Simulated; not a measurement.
**Convex hull of Zn–Se–S**

Theory: DFT PBE, scalar-relativistic, plane waves, PAW. All cells share a 420 eV cutoff and Γ-centred k meshes spaced at most about 0.3 Å⁻¹ (about 0.25 or finer for metals, 2π included). No spin polarisation.

Formation energies are uncorrected and refer to the elements' standard structures at the same level.

Temperature and zero-point effects are left out. The k mesh leaves some 4 meV/atom of noise in the energy of each metallic cell. Weakly bound directions are ill-defined at this level, which has no dispersion term (Zn2Se3 R-3m, ZnSe2 Ibam, ZnSe7 P3m1, SeS C2, Zn3S4 Cmmm and others). Kohn–Sham gaps at this level usually fall short of measured ones. The reference forms of S and Se are held partly by dispersion forces, which this level lacks.

Database cells and invented structures were relaxed alike (other known phases may be missing); the table has the lowest at each composition (cells that fell apart into unbonded atoms are left out). Materials Project cells can be hypothetical. The lowest database cells of Zn (-0.004) and S (-0.001) lie slightly below the reference, and the hull starts from those values.

```csv
phase,lowest structure,reached from,V (Å³/atom),ΔE_f (eV/atom),above hull (eV/atom),gap on mesh (eV)
Zn4Se,P-43m (No. 215),SnI4 type (P-43m),19.9,0.076,0.364,0.00
Zn3Se,Im-3m (No. 229),AgTe3 type (Im-3m),19.9,0.125,0.484,0.00
Zn2Se,I4_1/amd (No. 141),anti-anatase type (I4_1/amd),19.0,-0.020,0.457,0.00
ZnSe,F-43m (No. 216),a Materials Project cell,23.5,-0.713,0.000,1.15
Zn2Se3,R-3m (No. 166),tetradymite type (R-3m),20.3,-0.193,0.377,0.00
ZnSe2,Ibam (No. 72),a cell proposed by chemical analogy,23.5,-0.357,0.118,0.86
ZnSe3,Im-3m (No. 229),random cell,21.0,-0.107,0.249,0.00
ZnSe4,C2 (No. 5),a cell proposed by chemical analogy,26.0,-0.117,0.169,0.77
ZnSe5,P-62m (No. 189),Zr5Sn type (P-62m),21.7,0.244,0.481,0.00
ZnSe7,P3m1 (No. 156),a cell proposed by chemical analogy,25.7,0.012,0.190,0.00
Zn4S,P-43m (No. 215),random cell,18.2,0.013,0.344,0.00
Zn3S,I4/mmm (No. 139),TiAl3 (D0_22) type (I4/mmm),18.1,0.016,0.429,0.00
Se3S,Im-3m (No. 229),"anti-GeP3 type (R-3m), changed on relaxing",21.4,0.289,0.289,0.00
Zn2S,P3_121 (No. 152),anti-quartz type (P3_121),26.9,-0.235,0.314,1.33
Se3S2,R-3m (No. 166),anti-tetradymite type (R-3m),20.5,0.334,0.334,0.00
ZnS,F-43m (No. 216),a cell as deposited in COD,20.2,-0.822,0.000,2.02
SeS,C2 (No. 5),random cell with space group C2,37.8,0.041,0.042,1.43
Zn3S4,Cmmm (No. 65),random cell with space group Cmmm,24.1,0.029,0.734,0.00
Se3S4,R-3m (No. 166),anti-Sn4As3 type (R-3m),19.6,0.411,0.412,0.00
Zn2S3,R-3m (No. 166),tetradymite type (R-3m),17.3,-0.143,0.515,0.00
Se2S3,R-3m (No. 166),tetradymite type (R-3m),19.5,0.416,0.417,0.00
ZnS2,Pa-3 (No. 205),a Materials Project cell,18.0,-0.373,0.176,1.45
ZnS3,Pm (No. 6),"a relaxed cell, shaken at random and relaxed again",27.8,-0.116,0.295,1.19
SeS3,P6_3/mcm (No. 193),anti-K3N type (P6_3/mcm),19.4,0.672,0.673,0.00
SeS4,P-43m (No. 215),SnI4 type (P-43m),20.3,0.802,0.803,0.00
ZnS7,P2 (No. 3),a cell proposed by chemical analogy,35.0,-0.026,0.180,1.82
Zn3Se2S,Cmc2_1 (No. 36),Se and S ordered on wurtzite sites,22.4,-0.742,0.008,1.47
Zn2SeS,I-42d (No. 122),chalcopyrite type (I-42d),21.8,-0.762,0.006,1.54
Zn3SeS2,I-4m2 (No. 119),Se and S ordered on zinc blende sites,21.2,-0.778,0.008,1.63
Zn4SeS3,P-4m2 (No. 115),Se and S ordered on zinc blende sites,21.0,-0.788,0.007,1.70
```

On the hull of the phases computed: ZnSe, ZnS. The deepest is ZnS at -0.822 eV/atom. Within 10 meV/atom of the hull, too near to call: Zn3Se2S, Zn2SeS, Zn3SeS2, Zn4SeS3.

SeS in this cell would release 42 meV/atom by parting into 50.0 % Se + 50.0 % S (shares of atoms). ZnSe2 in this cell would release 118 meV/atom by parting into 33.3 % Se + 66.7 % ZnSe (shares of atoms). ZnSe4 in this cell would release 169 meV/atom by parting into 60.0 % Se + 40.0 % ZnSe (shares of atoms). Some candidate types were left out of the draw beforehand, so a known form may be missing.
